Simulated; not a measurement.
BaTiO3:
```yaml
crystal:
  lattice:
    - [2.78810, 1.60971, 2.28050]
    - [-2.78810, 1.60971, 2.28050]
    - [0.00000, -3.21942, 2.28050]
  atoms:
    - { symbol: Ba, position: [0.99893, 0.99893, 0.99893] }
    - { symbol: Ti, position: [0.50753, 0.50753, 0.50753] }
    - { symbol: O, position: [0.48958, 0.98546, 0.48958] }
    - { symbol: O, position: [0.48958, 0.48958, 0.98546] }
    - { symbol: O, position: [0.98546, 0.48958, 0.48958] }
```

Relaxed with LDA. Special points in fractions of this cell's reciprocal vectors: Γ (0.000, 0.000, 0.000); T (0.500, 0.500, 0.500); H2 (0.501, 0.499, 0.500); H0 (0.500, -0.499, 0.499); L (0.500, 0.000, 0.000); S0 (0.499, -0.499, 0.000); S2 (0.501, 0.000, 0.499); F (0.500, 0.000, 0.500).

List the band energies nearest the valence-band maximum at these points for LDA (plane waves, PAW).

In eV from the valence-band maximum; about four levels below and three above (degenerate sets whole), none deeper than 8.9 eV; points with the same levels are listed once.

```tsv
k	below	above
Γ	-1.19 -0.29 -0.19 -0.19	2.15 2.15 2.26
T	-2.27 -0.01 -0.01 0.00	4.54 4.62 4.62
L	-1.83 -1.73 -0.81 -0.72	2.31 3.86 3.92
S0	-1.62 -0.80 -0.78 -0.05	3.93 3.93 4.32
```

Space group R3m. This is a known low-temperature phase of the composition, computed here at zero pressure and temperature. The LDA relaxation kept the symmetry of its start; of distortions, only those at the zone centre were tested. The run is not spin-polarised. Scalar-relativistic: spin–orbit coupling is off unless named, which matters more the heavier the elements.

Potentials: the earlier of the program's two PAW sets. The files were generated under PBE; for other functionals the program regenerates the frozen cores, and for LDA and PBEsol the local potential too.
